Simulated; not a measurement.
# SmO: competing structures

These are results of an electronic-structure code, DFT PBE, scalar-relativistic, plane waves, PAW, and for the lanthanide a 4f-in-core norm-conserving potential, not measurements. All cells share a 690 eV cutoff and Γ-centred k meshes spaced at most about 0.3 Å⁻¹ (about 0.25 or finer for metals, 2π included). No spin polarisation.

Formation energies are uncorrected and refer to the elements' standard structures at the same level (O₂ as a molecule).

These are static total energies at zero pressure. Only the structures computed here compete, so a lower one can exist. In Fm-3m, P6/mmm at 16.7 Å³/atom, P-6m2, Pm-3m, P6/mmm at 33.6 Å³/atom an odd number of valence electrons (the lanthanide is held trivalent, its 4f shell in the core) allows no gap without spin; another valence of the lanthanide, a larger cell or a magnetic state could open one.

Invented guesses and database cells were relaxed alike, and ends that match in structure were merged. ΔE counts from the first row. Coordination counts O atoms around Sm (those within 1.25 times the shortest such distance or 1.15 times the sum of covalent radii, 1.27 where that leaves under three). The ends were matched against large subsets of the Crystallography Open Database and the Materials Project, so a missing match doesn't prove that a structure is unreported.

```csv
#,reached from,type and space group,atoms,Å³/atom,coordination,ΔE (meV/atom),gap on mesh (eV),in databases,checks
1,random cell,"litharge, P4/nmm (No. 129)",4,23.2,Sm 4,0,0.00,no match,-
2,a cell as deposited in COD,"rock salt, Fm-3m (No. 225)",2,15.2,Sm 6,77,0.00,COD,no imaginary mode at Γ (other wave vectors untested)
3,InNi type (P6/mmm),P6/mmm (No. 191),6,16.7,Sm 6,122,0.00,no match,-
4,SrCa type (P-6m2),"tungsten carbide, P-6m2 (No. 187)",2,15.6,Sm 6,339,0.00,no match,-
5,CdAu type (Pm-3m),"caesium chloride, Pm-3m (No. 221)",2,14.1,Sm 8,642,0.00,no match,-
6,random cell,P6/mmm (No. 191),2,33.6,Sm 2,1229,0.00,no match,-
```

The lowest: Space group P4/nmm (No. 129), tetragonal, a = 4.036 Å, c = 5.708 Å. Around Sm lie 4 O at 2.30 Å; around O lie 4 Sm at 2.30 Å and 4 O at 2.85 Å. Its energy over the elements is −2.81 eV/atom. A negative formation energy is needed for stability but isn't enough: competing phases decide. The Crystallography Open Database (COD) lists a cell that the form in Fm-3m (No. 225) matches; that form lies 77 meV/atom higher at this level. A margin this large points to a phase of high pressure or temperature, a composition off the formula, a faulty entry or an error of the functional.

```cif
data_structure
_symmetry_space_group_name_H-M 'P 1'
_symmetry_Int_Tables_number 1
_cell_length_a 4.0361
_cell_length_b 4.0361
_cell_length_c 5.7078
_cell_angle_alpha 90.000
_cell_angle_beta 90.000
_cell_angle_gamma 90.000
_cell_volume 92.98
loop_
_atom_site_label
_atom_site_type_symbol
_atom_site_fract_x
_atom_site_fract_y
_atom_site_fract_z
_atom_site_occupancy
Sm1 Sm 0.00000 0.50000 0.19215 1
Sm2 Sm 0.50000 0.00000 0.80785 1
O1 O 0.50000 0.50000 0.00000 1
O2 O 0.00000 0.00000 0.00000 1
```

The second: Space group Fm-3m (No. 225), cubic, a = 4.951 Å. Around Sm lie 6 O at 2.48 Å; O has 6 Sm at 2.48 Å. Counting O atoms around Sm, the first has Sm 4 and the second has Sm 6. Cells relaxed within their symmetry can be saddle points. Some candidate types were left out of the draw beforehand, so a known form may be missing.

The lanthanide is trivalent by construction, without f bands, f moments or other valences. The reference runs of the other elements, and any phases without the lanthanide, used 420 eV, which shifts energies against them by under 10 meV/atom. The lanthanide's reference is the lowest of its hcp, dhcp and fcc cells.
